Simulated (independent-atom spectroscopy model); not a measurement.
## SmFe₂Si₂: electron backscattering and penetration

Material: SmFe₂Si₂, density 6.953 g/cm³ (from a DFT-relaxed cell). Monte Carlo simulation with 6000 electron tracks, free-atom Dirac elastic cross sections and the Joy-Luo stopping power; no straggling, secondaries or channelling.

Input settings:

```yaml
task: "sem"
elements: ["Sm", "Fe", "Si"]
counts: [1, 2, 2]
density: 6.953   # g/cm^3
beam_energy: [5, 25, 50]   # keV
tilt: 70   # deg
```

Beam tilt 70° from the normal.

```csv
beam (keV),backscatter coefficient,mean exit energy / beam energy,depth holding 99 % of tracks (nm),median deposition depth (nm),radius holding 90 % of exits (nm)
5,0.58,0.79,120,29,78
25,0.63,0.83,1600,420,970
50,0.62,0.84,5300,1400,3100
```

Run: 2.0 s of CPU time on 1 thread of Intel(R) Xeon(R) Processor @ 2.60GHz (shared host), peak memory 0.87 GiB.
